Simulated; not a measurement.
Computed with DFT PBE, scalar-relativistic, plane waves, PAW. All cells share a 420 eV cutoff and Γ-centred k meshes spaced at most about 0.3 Å⁻¹ (about 0.25 or finer for metals, 2π included). No spin polarisation.

These are static total energies at zero pressure.

Compare these two cells of NaW2Au, each relaxed at this level.

A.

Space group P4/mmm (No. 123). a = 3.575 Å, b = 3.575 Å, c = 5.672 Å, α = 90.00°, β = 90.00°, γ = 90.00°
```csv
atom,site,symmetry,x,y,z
Na,1c,4/mmm,0.5000,0.5000,0.0000
W,2g,4mm,0.0000,0.0000,0.7135
Au,1d,4/mmm,0.5000,0.5000,0.5000
```

B.

Space group P4/mmm (No. 123). a = 2.689 Å, b = 2.689 Å, c = 10.074 Å, α = 90.00°, β = 90.00°, γ = 90.00°
```
atom  site  symmetry       x       y       z
  Na    1a     4/mmm  0.0000  0.0000  0.0000
   W    2h       4mm  0.5000  0.5000  0.2748
  Au    1b     4/mmm  0.0000  0.0000  0.5000
```

Question: Which would you expect to be lower, and how large is the difference?

Answer: B is lower, by 0.36 eV/atom. A has space group P4/mmm (No. 123), 18.1 Å³/atom and no gap on its mesh; B has space group P4/mmm (No. 123), 18.2 Å³/atom and no gap. Counting all near atoms (those within 1.25 times the shortest distance at each site; a plus sign parts nearer from farther groups), A has Na 10, W 1+8, Au 10 and B has Na 4+8, W 4+4+4, Au 4+8. Even the lower one lies +0.86 eV/atom against the reference forms of the elements (uncorrected), so neither is stable at this level. Both come from invented guesses.

These runs have no spin–orbit coupling, which can matter for Au and W. Cells relaxed within their symmetry can be saddle points.
